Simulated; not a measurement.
A relaxed structure of Sn. Level of theory: PBEsol (plane waves to 420 eV, PAW, scalar-relativistic).

```xyz
2
Lattice="-2.9166 2.9166 1.5790 2.9166 -2.9166 1.5790 2.9166 2.9166 -1.5790" Properties=species:S:1:pos:R:3 pbc="T T T"
Sn     0.0000     2.9166     0.7895
Sn     0.0000     0.0000     0.0000
```

Find the space group and the Wyckoff positions (tolerance 0.01 Å).

Space group I4₁/amd, origin choice 1 (No. 141); a = 5.833 Å, b = 5.833 Å, c = 3.158 Å, α = 90.00°, β = 90.00°, γ = 90.00°

| atom | site | symmetry | x | y | z |
|---|---|---|---|---|---|
| Sn | 4a | -4m2 | 0.0000 | 0.0000 | 0.0000 |

This is the AFLOW prototype A_tI4_141_a (A5, as in Sn).

Give the shortest distances between elements (the closest pairs, up to four, under 3.6 Å).

Sn–Sn 3.02 Å.

| Item | Result |
|---|---|
| Volume per atom | 26.86 Å³ |
| Density | 7.34 g/cm³ |
| Band gap | zero (metallic) |
| Density of states at the Fermi level | about 0.45 states/eV/atom (0.05 eV Fermi–Dirac broadening, 17×17×17 k-mesh) |

No spin polarisation in the result.

The run could not lose the symmetry of its start.

All atoms sit on sites fixed by symmetry, so only the cell could relax.
